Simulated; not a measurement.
According to plane-wave PAW r²SCAN+D4, Ba in the nearly bcc (W type) structure (Fmmm) relaxes to a = 5.054 Å, b = 7.118 Å, c = 7.145 Å.

Electronic character: metallic (no gap).

The cell lies within 0.08 Å of space group Im-3m (bcc (W type)), so the lower symmetry may be a remainder of the relaxation. Symmetry was held in the r²SCAN+D4 relaxation. The pairwise dispersion correction was not fitted to metals. Axis ratios of metals converge slowly with the k-mesh, so a and c are less sure than the volume. Scalar-relativistic: spin–orbit coupling is off unless named, which matters more the heavier the elements.

Potentials: the later of the program's two PAW sets.
